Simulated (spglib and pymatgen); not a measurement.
Cs2O2: a form to analyse

Space group Immm (No. 71); a = 4.3337 Å, b = 6.4374 Å, c = 7.5577 Å, α = β = γ = 90.00°

```tsv
atom	site	symmetry	x	y	z
Cs	4i	mm2	0.0000	0.0000	0.2536
O	4g	m2m	0.0000	0.3828	0.0000
```

### Question
List the strongest reflections for neutron radiation (λ = 1.5401 Å).

### Answer
Simulated powder pattern, neutron, λ = 1.5401 Å (kinematic, ideal powder, no thermal factors, coherent scattering alone; the 30 strongest lines at most, above 1 %, up to 2θ = 90°):

```csv
2θ (°),d (Å),I/Imax (%),hkl
18.08,4.901,35,(011)
23.64,3.759,35,(101)
27.68,3.219,14,(020)
34.39,2.605,100,(112)
36.63,2.450,11,(022)
38.32,2.346,6.7,(013)
41.41,2.178,14,(103)
41.63,2.167,24,(200)
45.73,1.982,12,(211)
47.21,1.923,24,(130)
48.10,1.889,18,(004)
50.73,1.797,9.6,(220)
56.41,1.629,8.0,(024)
56.64,1.623,10,(222)
57.86,1.592,6.7,(213)
62.67,1.481,24,(042)
62.73,1.479,13,(141)
65.47,1.424,23,(204)
65.74,1.419,5.8,(301)
69.69,1.348,26,(134)
71.34,1.321,30,(312)
72.50,1.302,11,(224)
73.02,1.294,8.8,(143)
75.83,1.253,5.6,(303)
77.21,1.234,16,(150)
78.08,1.223,35,(242)
78.48,1.217,6.9,(215)
79.97,1.198,11,(330)
80.75,1.189,26,(116)
89.36,1.095,5.9,(251)
```

Structure: Materials Project mp-7896, relaxed with DFT. By spglib and pymatgen, symprec 0.01 Å.
